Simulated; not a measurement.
GaN:
```yaml
crystal:
  lattice:
    - [0.00000, 2.13408, 2.13408]
    - [2.13408, 0.00000, 2.13408]
    - [2.13408, 2.13408, 0.00000]
  atoms:
    - { symbol: Ga, position: [0.00000, 0.00000, 0.00000] }
    - { symbol: N, position: [0.50000, 0.50000, 0.50000] }
```

Relaxed with PBE.

Problem. Give charges and volumes of the independent atoms from Bader basins, plane-wave PAW PBE.

Solution. 

```json
[
 {"atom": "Ga1", "Bader charge (e)": "+1.64", "Bader volume (Å³)": "8.0"},
 {"atom": "N2", "Bader charge (e)": "-1.64", "Bader volume (Å³)": "11.4"}
]
```

Space group Fm-3m (rock salt). This is a known high-pressure phase of the composition, computed here at zero pressure and temperature. Phonons on a q-mesh show no instability.

Potentials: the later of the program's two PAW sets.
